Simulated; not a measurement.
Formation energy of RaCo, relaxed from a CuAu-type start to space group Pm-3m (read at 0.02 Å)

Method: r²SCAN, scalar-relativistic; collinear spin; PAW, 600 eV, 8×8×8 k-mesh, Gaussian smearing of 0.05 eV. The datasets are the program's generated set soft_2.

This is a trial structure made by placing the elements on a prototype's sites, so it needn't be the stable form.

It takes space group Pm-3m (No. 221, cubic). The conventional cell has a = 4.052 Å, b = 4.052 Å, c = 4.052 Å, α = 90.00°, β = 90.00°, γ = 90.00°. Ra (site symmetry m-3m) has 8 Co at 3.51 Å as nearest neighbours. Co (site symmetry m-3m) has 8 Ra at 3.51 Å as nearest neighbours. (Shells end 15 % past the nearest neighbour.)

The elements were computed in their standard states with the same datasets, cutoff and functional (metals past bismuth relaxed, though not below 94.5 % of their measured volumes, the rest of the way estimated from pressure and bulk modulus). The compound's run is ferromagnetic, with site spin moments Ra -0.16; Co 1.79 μB. Absolute energies hang on the potentials; compare differences alone.

Energy of the relaxed cell (2 atoms, smearing extrapolated to zero): -20497.387 eV. Elements, in eV/atom: Ra -15367.428, Co -5131.528.

Q: What is the formation energy?

A: [-20497.387 − (1 × -15367.428 + 1 × -5131.528)] / 2 = 0.78 eV/atom, or 76 kJ per mole of atoms.

The value is for 0 K, without zero-point energy. A positive value means that this structure is unstable even against the elements at this level.

Scalar-relativistic only: spin–orbit splittings of the heavy atoms' levels are missing. The run wasn't fully tested for a lower electronic state. Site moments are of spin, integrated over atomic spheres. Only parallel moments were tried, so the real magnetic order may be another.

The r2SCAN single point behind this (2 atoms in its input) took 7.7 min of wall time on 2 threads (processor not recorded). The program was a development build.
